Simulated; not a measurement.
Relaxed candidate structures of ZnSiP2:

A. Pna2₁ (No. 33), oP16; a = 6.437 Å, b = 7.532 Å, c = 6.178 Å, α = 90.00°, β = 90.00°, γ = 90.00°; Zn 4a (0.088, 0.624, 0.005); Si 4a (0.076, 0.126, 0.002); P 4a (0.072, 0.120, 0.369); P 4a (0.093, 0.630, 0.385)

B. P1 (No. 1), aP8; a = 5.1209 Å, b = 5.7279 Å, c = 6.1146 Å, α = 110.97°, β = 99.87°, γ = 106.23°; Zn 1a (0.819, 0.378, 0.135); P 1a (0.016, 0.038, 0.970); Si 1a (0.244, 0.541, 0.786); Si 1a (0.494, 0.989, 0.492); P 1a (0.136, 0.779, 0.132); Zn 1a (0.625, 0.704, 0.641); P 1a (0.363, 0.206, 0.838); P 1a (0.803, 0.366, 0.507)

C. I-42d (No. 122), tI16, chalcopyrite type; a = b = 5.353 Å, c = 10.445 Å, α = β = γ = 90.00°; Zn 4a (0.000, 0.000, 0.000); Si 4b (0.000, 0.000, 0.500); P 8d (0.250, 0.235, 0.375)

Rank these by energy per atom (lowest first), as PBEsol (plane waves to 420 eV, PAW, scalar-relativistic) gives it.

C (reference, the lowest among the structures calculated here), A (+0.006 eV/atom), B (+0.227 eV/atom)

Give each candidate's band gap.

No candidate is metallic. A: 1.36 eV (no spin-orbit coupling); B: 0.68 eV (no spin-orbit coupling); C: 1.16 eV (no spin-orbit coupling).

Each run could gain symmetry but not lose that of its start, so entries can be saddle points. From databases, or of a type measured for this composition: I-42d, tI16, chalcopyrite type; the others are generated cells (placed on structure types, drawn at random, substituted or restacked) that were not matched to a known phase here. Energies are at zero temperature and pressure, without zero-point motion. No spin polarisation in the result. Gaps of cells over 8 atoms come from the SCF mesh and high-symmetry points alone.
